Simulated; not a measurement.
**Question.** Each is relaxed and computed with DFT-r²SCAN with PAW potentials. Which is the only one with a gap?
A. BiB, CsCl type
B. BN, P4_2/mnm (B on 4f, N on 4g)
C. ScB2, P6/mmm (Sc on 1a, B on 2d)
D. BPt2, P6_3/mmc (B on 2c, Pt on 4f)

**Answer.** B, BN, P4_2/mnm (B on 4f, N on 4g). BN: gap 5.31 eV (indirect); ScB2: metal; BiB: metal; BPt2: metal. Constructed cells (a structure type filled with these elements, in neither database checked): BiB, CsCl type. Not the usual ambient phase: BN, P4_2/mnm (B on 4f, N on 4g). Standing as an ambient phase not checked: ScB2, P6/mmm (Sc on 1a, B on 2d); BPt2, P6_3/mmc (B on 2c, Pt on 4f). All cells were relaxed under the symmetry of their starts (and spin orders); stability against distortions was not tested throughout. Rows with no word on spin ran without spin polarisation. Scalar-relativistic: spin–orbit coupling is off unless named, which matters more the heavier the elements.

Potentials: the later of the program's two PAW sets.
